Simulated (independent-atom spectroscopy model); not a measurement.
**X-ray reflectivity of Be / Nb / NiO / InP**

Model calculation of the specular X-ray reflectivity by Parratt recursion with Névot-Croce roughness and Henke factors; no beam divergence or background; θ is the grazing angle of incidence, not 2θ. Photon energy 17479.3 eV; layers from the top.

```csv
layer,density (g/cm³),thickness (nm),roughness of its top (nm)
Be,1.67,3.15,0.14
Nb,7.95,29.4,0.95
NiO,6.02,14.9,0.6
InP,4.81,substrate,0.59
```

(θ (°), log₁₀ R): (0.060, 0.00), (0.070, 0.00), (0.080, -0.01), (0.090, -0.01), (0.100, -0.01), (0.110, -0.01), (0.120, -0.01), (0.130, -0.01), (0.140, -0.02), (0.150, -0.02), (0.160, -0.04), (0.170, -0.10), (0.180, -0.56), (0.190, -1.19), (0.200, -0.90), (0.210, -1.29), (0.220, -2.03), (0.230, -1.47), (0.240, -1.69), (0.250, -2.29), (0.260, -2.14), (0.270, -2.26), (0.280, -2.87), (0.290, -2.52), (0.300, -2.30), (0.310, -2.57), (0.320, -3.75), (0.330, -3.25), (0.340, -2.78), (0.350, -2.88), (0.360, -3.45), (0.370, -3.85), (0.380, -3.36), (0.390, -3.41), (0.400, -4.09), (0.410, -3.89), (0.420, -3.29), (0.430, -3.21), (0.440, -3.56), (0.450, -4.96), (0.460, -3.82), (0.470, -3.44), (0.480, -3.53), (0.490, -3.98), (0.500, -4.03), (0.510, -3.74), (0.520, -3.82), (0.530, -4.30), (0.540, -4.09), (0.550, -3.70), (0.560, -3.69), (0.570, -4.10), (0.580, -4.79), (0.590, -4.11), (0.600, -3.88), (0.610, -4.04), (0.620, -4.46), (0.630, -4.40), (0.640, -4.21), (0.650, -4.37)

The reflectivity stays below one half from 0.18° on. Away from its ends the grid shows 12 minima deeper than 0.02 in log₁₀ R, and log₁₀ R is -4.4 at 0.65°.
